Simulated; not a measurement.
A relaxed structure of InAs. Space group P6₃mc (No. 186), wurtzite type. Method: PBE (plane waves to 420 eV, PAW, scalar-relativistic).

```xyz
4
Lattice="4.3657 0.0000 0.0000 -2.1829 3.7808 0.0000 0.0000 0.0000 7.1730" Properties=species:S:1:pos:R:3 pbc="T T T"
In     2.1829     1.2603     7.1720
In     0.0000     2.5205     3.5855
As     2.1829     1.2603     4.4855
As     0.0000     2.5205     0.8991
```

For InAs, the volume per atom is 29.60 Å³ and the shortest distances comes out as As–In 2.68 Å. The k-mesh is 9×9×5.

No spin polarisation in the result.

The run could not lose the symmetry of its start.

The first start was generated by placing the elements on the sites of a structure type. Materials Project lists a structure of InAs in the same space group, P6₃mc (No. 186); the sites were not compared with it, nor with measured phases. Known forms of InAs include space group No. 216.
